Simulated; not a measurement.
**RaSi2 (space group P-3m1, from a cell of BaSi2)**

The computed numbers are results of PBE, scalar-relativistic (no spin polarisation) in a plane-wave PAW code at 600 eV, 7×7×5 k-mesh, Gaussian smearing of 0.05 eV; PAW files: the program's generated set soft_2.

```yaml
crystal:
  lattice:
    - [4.10037, 0.00000, 0.00000]
    - [-4.10037, 7.10205, 0.00000]
    - [0.00000, 0.00000, 5.60782]
  atoms:
    - { symbol: Ra, position: [0.00000, 0.00000, 0.00000] }
    - { symbol: Si, position: [0.33333, 0.33333, 0.43556] }
    - { symbol: Si, position: [0.66667, 0.16667, 0.56444] }
    - { symbol: Ra, position: [0.00000, 0.50000, 0.00000] }
    - { symbol: Si, position: [0.33333, 0.83333, 0.43556] }
    - { symbol: Si, position: [0.66667, 0.66667, 0.56444] }
```

The structure was built from a prototype; whether the compound forms in it isn't claimed.

The cell above (space group P-3m1 at a tolerance of 0.05 Å) comes from a relaxation within its symmetry on a finer mesh. All atoms were then moved at random (spread 0.15 Å) and the cell was relaxed without symmetry at fixed volume.

Question: Does the structure survive?

Answer: It returns: the energy ends 0.1 meV/atom under the undisturbed cell and space group P-3m1 is found again (tolerance 0.05 Å). The test covers only distortions that fit this cell.

| step (a selection, trial steps included) | E − E(end) (meV/atom) |
| --- | --- |
| 1 | 119.5 |
| 2 | 26.8 |
| 3 | 1.0 |
| 4 | 1.6 |
| 5 | 0.1 |
| 6 | 0.0 |
| 7 | 0.0 |

Spin–orbit coupling, which matters for such heavy elements, is left out. The k-mesh is coarse, so small energy differences aren't converged.

Wall-clock times with 6 atoms in the input, where recorded: PBE single point, 22 s; PBE fixed-volume relaxation, 7.1 min. They ran on 2 threads of Arm Neoverse V1. Launch command: `dft run input.yaml --threads 2 --pin off --max-ram 3072MiB --backend cpu --events-out ev --progress --plain --runs-dir out`. Each time covers all that its run computed. The hosts were shared with other jobs. The program was a development build.
